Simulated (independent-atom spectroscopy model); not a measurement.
## Electron backscattering and penetration of Li₄Cr₃Co₂Sb₃O₁₆

Material: Li₄Cr₃Co₂Sb₃O₁₆, density 4.814 g/cm³ (from a DFT-relaxed cell). Monte Carlo simulation with 6000 electron tracks, free-atom Dirac elastic cross sections and the Joy-Luo stopping power; no straggling, secondaries or channelling.

Beam tilt 0° from the normal.

```csv
beam (keV),backscatter coefficient,mean exit energy / beam energy,depth holding 99 % of tracks (nm),median deposition depth (nm),radius holding 90 % of exits (nm)
2,0.25,0.68,49,16,24
25,0.27,0.68,2800,880,1600
50,0.27,0.68,8600,2800,5300
```

Run: 2.3 s of CPU time on 1 thread of Intel(R) Xeon(R) Processor @ 2.60GHz (shared host), peak memory 0.87 GiB.
